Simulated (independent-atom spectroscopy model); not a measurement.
Simulated ion backscattering from a thin film (Rutherford cross sections with L'Ecuyer screening, mean atomic weights, no energy loss or resonances); ideal resolution, and atoms about as light as the ion give no peak. Conditions: 2 MeV ⁴He ions, scattering angle 165°.

Task: Which composition gives this spectrum?

```tsv
energy (keV)	relative intensity
433	0.59
1529	96.5
1786	100.0
```

In this model the signal per atom, relative to the largest, is 0.00585 for the peak at 433, 0.241 for the peak at 1529, 1.00 for the peak at 1786.

A. LaNi₃B
B. LaNi₄B
C. La₃Ni₁₃B₂
D. La₂Ni₅B₄

Result: B. Assignments: 433 B, 1529 Ni, 1786 La. Intensity over signal per atom gives B 0.59/0.00585 ≈ 100, Ni 96.5/0.241 ≈ 400, La 100.0/1.00 ≈ 100, in the ratio 1 : 4 : 1.
